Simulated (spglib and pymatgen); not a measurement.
Space group Cmcm (No. 63); a = 3.8811 Å, b = 10.2770 Å, c = 10.3095 Å, α = β = γ = 90.00°

| atom | site | symmetry | x | y | z |
|---|---|---|---|---|---|
| Ta | 4c | m2m | 0.0000 | 0.1970 | 0.2500 |
| Ta | 8f | m.. | 0.0000 | 0.1333 | 0.5601 |
| N | 8f | m.. | 0.0000 | 0.0471 | 0.1188 |
| N | 8f | m.. | 0.0000 | 0.3081 | 0.0741 |
| N | 4c | m2m | 0.0000 | 0.2368 | 0.7500 |

All N atoms are moved by 0.15 Å along [100], the rest is kept.

### Question
What space group results, and how do the sites split?

### Answer
Orthorhombic, point group mm2 (order 4, from 8), Pearson symbol oS32. Sites in one of the equivalent settings:

Space group Ama2 (No. 40); a = 10.309 Å, b = 10.277 Å, c = 3.881 Å, α = 90.00°, β = 90.00°, γ = 90.00°

```tsv
atom	site	symmetry	x	y	z
Ta	4b	m..	0.7500	0.1970	0.0000
Ta	8c	1	0.0601	0.1333	0.0000
N	8c	1	0.6188	0.0471	0.0386
N	8c	1	0.0741	0.1919	0.5386
N	4b	m..	0.2500	0.2368	0.0386
```

Coordinates from mp-27488 of the Materials Project (computed, not measured). (spglib and pymatgen; tolerance 0.01 Å.)
